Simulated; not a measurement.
# Sn2O3: balancing the decomposition

These are results of DFT PBE, scalar-relativistic, plane waves, PAW, not measurements. All cells share a 420 eV cutoff and Γ-centred k meshes spaced at most about 0.3 Å⁻¹ (about 0.25 or finer for metals, 2π included). No spin polarisation.

Formation energies are uncorrected and refer to the elements' standard structures at the same level (O₂ as a molecule). The references include grey tin.

All energies are static (0 K, no zero-point motion). Weakly bound directions are ill-defined at this level, which has no dispersion term (SnO P4/nmm).

A trial structure of Sn2O3 (reached from: Mg2Sb3 type (P-3m1); relaxed: space group P-3m1 (No. 164), a = 3.663 Å, c = 5.914 Å) has a formation energy of -1.069 eV/atom. At its composition the lowest mixture among the elements and 5 reference phases computed alike (others may be missing) consists of these:

| phase | source | ΔE_f (eV/atom) |
| --- | --- | --- |
| SnO2 (P4_2/mnm) | Materials Project | -1.612 |
| SnO (P4/nmm) | COD | -1.261 |

Question: Write the balanced decomposition and find its energy per atom, per formula unit and per mole of formula units.

Answer: Balancing Sn and O gives Sn2O3 → SnO2 + SnO. The left side holds 5 atoms, and the products take 3/5 (SnO2) and 2/5 (SnO) of them. The mixture therefore lies at 3/5 × (-1.612) + 2/5 × (-1.261) = -1.472 eV/atom. The reaction energy is -1.472 − (-1.069) = -0.403 eV/atom. Times 5 atoms that is -2.015 eV per Sn2O3, and times 96.485 it is -194 kJ per mole of Sn2O3. Decomposition is downhill, so the trial structure is unstable against this mixture.
